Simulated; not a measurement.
This run works on a generated trial structure, not on a known crystal.

Input and command of a plane-wave DFT calculation:

```yaml
crystal:
  lattice:
    - [1.87554304, 1.08284528, 3.98068615]
    - [-1.87554304, 1.08284528, 3.98068615]
    - [0.0, -2.16569056, 3.98068615]
  atoms:
    - { symbol: Co, position: [0.20515029, 0.20515029, 0.20515029], spin: 3.0 }
    - { symbol: Co, position: [0.79484971, 0.79484971, 0.79484971], spin: 3.0 }
    - { symbol: Ge, position: [0.0, 0.0, 0.0] }
basis:
  ecutwfc: 420
kpoints:
  mp_grid: { grid: [6, 6, 6] }
hamiltonian:
  xc: pbe
scf:
  occupations: { method: gaussian, width: 0.2 }
  lower_state_search: "off"
output:
  forces: true
  stress: true
  eigenvalues: true
  populations: true
magnetization:
  spin_polarized: true
relax:
  adjacent_minimum: "off"
  f_tol: 0.08
  max_steps: 16
  cell: { stress_tol: 0.8 }
```

```bash
dft run input.yaml --threads 1 --pin off --max-ram 2560MiB --backend cpu --events-out ev --progress --plain --runs-dir out
```

Processor: Intel(R) Xeon(R) Platinum 8259CL CPU @ 2.50GHz (Skylake/Cascade Lake), 1 thread, on a host shared with other jobs.

Question: Estimate time, memory and problem size.

Answer: About 67 s, peak memory 0.47 GiB. It solves 33 bands at 32 k points (after reduction by symmetry) with about 749 plane waves (on the last cell), in 89 SCF iterations over 7 ionic steps.
